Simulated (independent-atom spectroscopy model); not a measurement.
## TiCo₃: photoelectron survey

Material: TiCo₃, density 7.904 g/cm³ (from a cell in the Crystallography Open Database). Peak areas are calculated for a homogeneous solid (computed cross sections, dipole angular factors, TPP-2M paths, tabulated binding energies of the elements, no chemical shifts). The TPP-2M gap parameter is set to 0, which shortens the paths if the solid is an insulator. At this photon energy non-dipole terms are ignored and TPP-2M is extrapolated. Listed are full shells bound by more than 14 eV, with kinetic energy above 150 eV and area above 1 % of the strongest (a doublet is listed only if both partners pass the cuts on binding and kinetic energy, and then whole if its stronger partner passes 1 %); Auger lines and the 2s levels of N, O and F are left out, and shallow levels are bands in real solids.

Conditions: photon energy 5414.7 eV, 90° between source and analyser.

```csv
binding energy (eV),assignment,relative intensity
32.6,Ti 3p,1.4
58.7,Ti 3s,2.8
58.9,Co 3p3/2,8.4
59.9,Co 3p1/2,4.5
101.0,Co 3s,16.7
453.8,Ti 2p3/2,7.0
460.2,Ti 2p1/2,3.7
560.9,Ti 2s,18.9
778.1,Co 2p3/2,60.9
793.2,Co 2p1/2,32.4
925.1,Co 2s,100.0
4966.0,Ti 1s,46.1
```
